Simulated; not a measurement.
Task: Cr2HgO4 (spinel, space group No. 227) is relaxed with DFT-PBEsol with PAW potentials. What lattice parameters of the conventional cell result?

Result: a = 8.646 Å.

Task: Give the free coordinates with the occupied sites.

Result: In one choice of origin and axes:

| atom | site | symmetry | x | y | z |
|---|---|---|---|---|---|
| Cr | 16c | .-3m | 0.1250 | 0.1250 | 0.1250 |
| Hg | 8b | -43m | 0.5000 | 0.5000 | 0.5000 |
| O | 32e | .3m | 0.3536 | 0.3536 | 0.3536 |

Task: Is it a metal or does it have a gap at this level?

Result: No gap at this level.

Space group Fd-3m (spinel). The first step of the workflow began from a Materials Project structure, measured or hypothetical; the Crystallography Open Database files this formula in space group No. 227, but the cells were not matched. Whether it is the stable phase at ambient conditions was not checked. The PBEsol relaxation kept the symmetry of its start; whether a distortion lowers the energy is not shown. Magnetic state: ferromagnetic, chosen from 2 collinear starts compared on coarse meshes (ties went to the first, and starts can fall back to one state), not a proven ground state. No Hubbard U is applied. The compound may be a true metal, but semilocal functionals without U, or a wrong spin order, can also close a gap. Spin–orbit coupling is left out wherever it is not named.

Potentials: the later of the program's two PAW sets.
